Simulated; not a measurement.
A geometry of ZrCl4 away from equilibrium: step 2 of the relaxation of a generated trial cell of ZrCl4 in the AFLOW prototype AB4_oC20_41_a_2b (D1_c, as in Sn4Pt). Computed with PBE (plane waves to 420 eV, PAW, scalar-relativistic). Γ-centred k-mesh 4×4×4 on the run's cell (coarser than for final values), Fermi–Dirac smearing 0.05 eV. The plane waves were selected for a different cell earlier on the path.

```xyz
10
Lattice="6.5472 0.0000 0.0000 0.0000 3.2900 6.0267 0.0000 -3.2900 6.0267" Properties=species:S:1:pos:R:3 pbc="T T T"
Zr     0.0000     0.0000     0.0026
Zr     3.2736     0.0000     6.0293
Cl     4.4484     2.1183     4.6331
Cl     2.0988    -2.1183     4.6331
Cl     1.1748     1.1718     4.6331
Cl     5.3724    -1.1718     4.6331
Cl     5.3725     1.1716     7.4310
Cl     1.1747    -1.1716     7.4310
Cl     2.0989     2.1184     7.4310
Cl     4.4483    -2.1184     7.4310
```

### Question
Give the Cartesian forces on all atoms (eV/Å).

### Answer
| atom | Fx | Fy | Fz |
|---|---|---|---|
| Zr1 | 0.00 | 0.00 | 0.02 |
| Zr2 | 0.00 | 0.00 | 0.02 |
| Cl3 | 0.28 | -0.18 | 0.52 |
| Cl4 | -0.28 | 0.18 | 0.52 |
| Cl5 | 0.28 | 0.18 | 0.52 |
| Cl6 | -0.28 | -0.18 | 0.52 |
| Cl7 | -0.28 | 0.18 | -0.53 |
| Cl8 | 0.28 | -0.18 | -0.53 |
| Cl9 | -0.28 | -0.18 | -0.53 |
| Cl10 | 0.28 | 0.18 | -0.53 |

The path ends in Aea2 (No. 41) at a tolerance of 0.01 Å, I-42m (No. 121) at 0.1 Å. No spin polarisation in the result. No dispersion correction is included, so spacings between layers, chains or molecules are soft and tend to come out too large.

The run could not lose the symmetry of its start, so the end can be a saddle point.

The end of the path is a generated cell of ZrCl4: the first start was made by placing the elements on the sites of a structure type, and the end was not matched to a known phase here, so it may be hypothetical.
